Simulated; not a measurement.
## Li4SnB2O6: a ladder of calculations

Cell of run 1: a Materials Project structure (computed, not necessarily an observed phase).

```cif
data_Li4SnB2O6
_symmetry_space_group_name_H-M 'Pnnm'
_symmetry_Int_Tables_number 58
_cell_length_a 8.5019
_cell_length_b 9.4626
_cell_length_c 3.5553
_cell_angle_alpha 90.000
_cell_angle_beta 90.000
_cell_angle_gamma 90.000
loop_
_atom_site_label
_atom_site_type_symbol
_atom_site_symmetry_multiplicity
_atom_site_Wyckoff_symbol
_atom_site_fract_x
_atom_site_fract_y
_atom_site_fract_z
Li1 Li 4 g 0.1730 0.0450 0.5000
Li2 Li 4 g 0.0156 0.2011 0.0000
Sn Sn 2 d 0.5000 0.0000 0.0000
B B 4 g 0.7732 0.2122 0.5000
O15 O 4 g 0.6431 0.1205 0.5000
O16 O 4 g 0.2398 0.1428 0.0000
O17 O 4 g 0.9229 0.1550 0.5000
```

One atom of each set is listed.

All runs are DFT with the program (plane waves and PAW, scalar-relativistic unless spin–orbit coupling is named, Γ-centred meshes, Fermi–Dirac smearing where given) in this cell.

Run 1: PBE, atoms as given; 420 eV, 3×3×6 k-points, smearing 0.02 eV.
Run 2: r2SCAN, atoms as given; 500 eV, 3×3×6 k-points, smearing 0.02 eV.
Run 3: PBE, gradients read without the response of the cores, atoms as given; 420 eV, 3×3×6 k-points, smearing 0.02 eV.

| run | Sn V_zz (η) | O15 V_zz (η) | O16 V_zz (η) | O17 V_zz (η) |
| --- | --- | --- | --- | --- |
| 1 | -3.77 (0.93) | -6.07 (0.82) | 4.66 (0.98) | -6.22 (0.66) |
| 2 | ? | ? | ? | ? |
| 3 | 3.39 (0.85) | -6.23 (0.83) | 4.81 (0.97) | -6.38 (0.67) |

V_zz in 10²¹ V/m²; 4 of the 7 sets of like atoms are followed.

(1) Estimate the row of run 2.

## Answers

(1) Sn: -3.46 (0.97); O15: -6.16 (0.81); O16: -4.88 (0.97); O17: -6.41 (0.65). It lies nearest to run 3, from whose tensors on these sites it differs by 0.36 at most (largest principal value of the difference, on Sn). Taken one at a time, the response of the cores moves the tensors on these sites by up to 0.63 (largest principal value of the change, on Sn), the functional (r2SCAN with its higher cutoff) by 0.37 (Sn). On some sites the largest principal value moves to another axis from run to run, and the sign of V_zz can flip with it. On Sn and O16 η is near 1, so the change of sign is little more than a relabelling of axes.

Without spin–orbit coupling (the program notes it for Sn) the gradients can shift by some per cent, and by up to a factor of two, as the program warns. With these PAW files V_zz is typically within 2 to 3 % of all-electron values, but misses above 10 % occur on Sn. In run 2 the atoms aren't at the calculated equilibrium (largest force 0.48 eV/Å).

Run times: 3 timed runs behind this (inputs of 26 atoms) took 34 to 60 s of wall time each, on one thread of AMD EPYC 7R13 (Zen 3). Launch command: `dft run input.yaml --threads 1 --pin off --max-ram 2560MiB --backend cpu --events-out ev --progress --plain --runs-dir out`. The hosts were shared with other jobs. The program was a development build.
